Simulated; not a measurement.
Consider the following.

Gd:
```yaml
crystal:
  lattice:
    - [3.64028, 0.00000, 0.00000]
    - [-1.82014, 3.15257, 0.00000]
    - [0.00000, 0.00000, 5.90789]
  atoms:
    - { symbol: Gd, position: [0.33333, 0.66667, 0.75000] }
    - { symbol: Gd, position: [0.66667, 0.33333, 0.25000] }
```
The run is spin-polarised.

This is the r²SCAN-relaxed structure.

Question: All from r²SCAN in a plane-wave PAW code, unless another level is named. Predict the magnetic order.

Answer: ferromagnetic.

Space group P6_3/mmc (hcp (Mg type)). The r²SCAN relaxation kept the symmetry of its start. Spin order of the final state: ferromagnetic, chosen from 4 collinear starts compared on coarse meshes (ties went to the first, and starts can fall back to one state), not a proven ground state. Textbook magnetic order: ferromagnetic. The 4f shell is in the valence, and the state reached may lie above the lowest one. Other orbital occupations within this spin state were not tried. No Hubbard U is applied. Spin–orbit coupling is left out wherever it is not named.

Potentials: the earlier of the program's two PAW sets. The files were generated under PBE; for other functionals the program regenerates the frozen cores, and for LDA and PBEsol the local potential too.
